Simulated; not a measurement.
Free-standing sheets of Cr2CF2, M2XT2 MXene (fcc sites)-type layer and Ti2CO2, M2XT2 MXene (fcc sites)-type layer are relaxed with DFT-PBE with PAW potentials. Aligned at the vacuum level, what band offsets and what type of junction result?

Cr2CF2: VBM -6.24, CBM -5.07 eV; Ti2CO2: VBM -5.80, CBM -5.46 eV. Valence offset 0.44 eV (Ti2CO2 higher), conduction offset 0.39 eV (Ti2CO2 lower): type I (straddling).

Mismatch of the primitive lattice constants: 3.039 against 3.029 Å, 0.3 %.

Natural alignment of Kohn–Sham levels: no interface dipole, strain or quasiparticle shift.

Spin orders computed, not proven ground states: Cr2CF2, M2XT2 MXene (fcc sites)-type layer antiferromagnetic. All cells were relaxed under the symmetry of their starts (and spin orders); stability against distortions was not tested throughout. Rows with no word on spin ran without spin polarisation. No Hubbard U is applied. Constructed layers (a layer type filled with these elements): Cr2CF2, M2XT2 MXene (fcc sites)-type layer; Ti2CO2, M2XT2 MXene (fcc sites)-type layer.

Potentials: the later of the program's two PAW sets.

Edges and masses are those of Kohn–Sham bands, whose gap is no quasiparticle gap.
